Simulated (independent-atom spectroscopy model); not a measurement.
Model calculation of the specular X-ray reflectivity by Parratt recursion with Névot-Croce roughness and Henke factors; no beam divergence or background; θ is the grazing angle of incidence, not 2θ. Photon energy 6930.3 eV (λ = 1.7890 Å).

Q: A film of Hf lies on MgO (density 3.58 g/cm³, roughness 0.64 nm). What thickness, density and surface roughness give this curve?

```tsv
θ (°)	log₁₀ R
0.1	-0.02
0.15	-0.03
0.2	-0.04
0.25	-0.05
0.3	-0.06
0.35	-0.08
0.4	-0.11
0.45	-0.16
0.5	-0.27
0.55	-0.64
0.6	-1.28
0.65	-1.09
0.7	-1.22
0.75	-1.73
0.8	-2.14
0.85	-1.82
0.9	-1.76
0.95	-1.98
1	-2.47
1.05	-2.70
1.1	-2.39
1.15	-2.29
1.2	-2.43
1.25	-2.79
1.3	-3.15
1.35	-2.95
1.4	-2.76
1.45	-2.79
1.5	-3.00
1.55	-3.35
1.6	-3.44
1.65	-3.24
1.7	-3.15
1.75	-3.23
1.8	-3.46
1.85	-3.71
1.9	-3.68
1.95	-3.54
2	-3.51
2.05	-3.61
```

A: The curve was made with thickness 17.2 nm, density 12.3 g/cm³ and roughness 0.22 nm. In a fit the fringe spacing fixes the thickness, the fringe contrast, and the critical angle where the film's is the higher one, the density, and the decay at high angle the roughness. Three successive clear minima on this grid, from 1.3° to 1.85°, give λ/(2Δsin θ) ≈ 19 nm without a refraction correction.
